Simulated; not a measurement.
KNbO₃:
```
KNbO3
1.0
    3.96948     0.00000     0.00000
    0.00000     3.96948     0.00000
    0.00000     0.00000     4.06650
Nb K O
1 1 3
Direct
  0.50000   0.50000   0.44848
  0.00000   0.00000   0.93363
  0.50000   0.50000   0.90582
  0.50000   0.00000   0.40903
  0.00000   0.50000   0.40903
```

Relaxed with PBEsol. Special points in fractions of this cell's reciprocal vectors: Γ (0.000, 0.000, 0.000); X (0.000, 0.500, 0.000); M (0.500, 0.500, 0.000); Z (0.000, 0.000, 0.500); R (0.000, 0.500, 0.500); A (0.500, 0.500, 0.500).

### Question
List the band energies nearest the valence-band maximum at these points for plane-wave PAW PBEsol.

### Answer
In eV from the valence-band maximum; about four levels below and three above (degenerate sets whole), none deeper than 8.9 eV; points with the same levels are listed once.

| k | below | above |
|---|---|---|
| Γ | -1.23 -1.04 -0.87 -0.87 | 1.57 2.22 2.22 |
| X | -2.15 -1.65 -1.50 -1.16 | 2.32 4.23 4.35 |
| M | -1.60 -1.56 -1.56 -0.03 | 4.38 4.38 5.33 |
| Z | -2.07 -2.07 -1.65 -0.84 -0.84 | 1.67 4.26 4.26 |
| R | -1.51 -1.51 -1.44 -0.23 | 4.27 4.29 5.21 |
| A | -3.93 -3.93 -0.19 -0.19 0.00 | 5.32 5.32 5.40 |

Space group P4mm. This is a known high-temperature phase of the composition, computed here at zero pressure and temperature. The cell was relaxed with PBEsol under the symmetry of its start; whether a distortion lowers the energy is not shown. The run is not spin-polarised. Scalar-relativistic: spin–orbit coupling is off unless named, which matters more the heavier the elements.

Potentials: the later of the program's two PAW sets.
